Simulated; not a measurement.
**Data sheet: PrSn3 (DFT)**

PrSn₃:
```cif
data_PrSn3
_chemical_formula_sum 'Pr1 Sn3'
_space_group_name_H-M_alt 'P 1'
_space_group_IT_number 1
_cell_length_a 4.74760
_cell_length_b 4.74760
_cell_length_c 4.74760
_cell_angle_alpha 90.000
_cell_angle_beta 90.000
_cell_angle_gamma 90.000
loop_
_space_group_symop_operation_xyz
  'x, y, z'
loop_
_atom_site_label
_atom_site_type_symbol
_atom_site_fract_x
_atom_site_fract_y
_atom_site_fract_z
_atom_site_occupancy
Pr1 Pr 0.00000 0.00000 0.00000 1
Sn1 Sn 0.00000 0.50000 0.50000 1
Sn2 Sn 0.50000 0.00000 0.50000 1
Sn3 Sn 0.50000 0.50000 0.00000 1
```
Starting moments (μB, in the order of the atoms Pr Sn Sn Sn): 2.5 0.0 0.0 0.0.

Space group Pm-3m (No. 221), Cu3Au type; conventional cell a = b = c = 4.748 Å, α = β = γ = 90.00°.

Method: r²SCAN (plane waves, PAW). The cell and atoms are relaxed at this level. Other levels are named where they apply.

Cell and energy:

| Quantity | Value |
|---|---|
| Volume per atom | 26.75 Å³ |
| Density | 7.71 g/cm³ |

Electronic structure:

| Property | Value |
|---|---|
| Electronic character | metallic (no gap) |
| Density of states at the Fermi level | 0.82 states/eV per atom (mean over ±0.08 eV) |

Magnetism:

| Item | Value |
|---|---|
| Magnetic order | ferromagnetic |
| Net moment | 0.61 μB per atom |

The workflow started from an entry of the Crystallography Open Database (COD). Its standing as an ambient phase is unchecked. The cell was relaxed with r²SCAN under the symmetry of its start; its stability against distortions is not shown here. The final state is ferromagnetic, the only order run, not a proven ground state. The cell computed holds one magnetic atom, so no antiferromagnetic order was within reach. The 4f shell is in the valence, and the state reached may lie above the lowest one. Other orbital occupations within this spin state were not tried. No Hubbard U is applied. Scalar-relativistic: spin–orbit coupling is off unless named, which matters more the heavier the elements.

Potentials: the later of the program's two PAW sets.
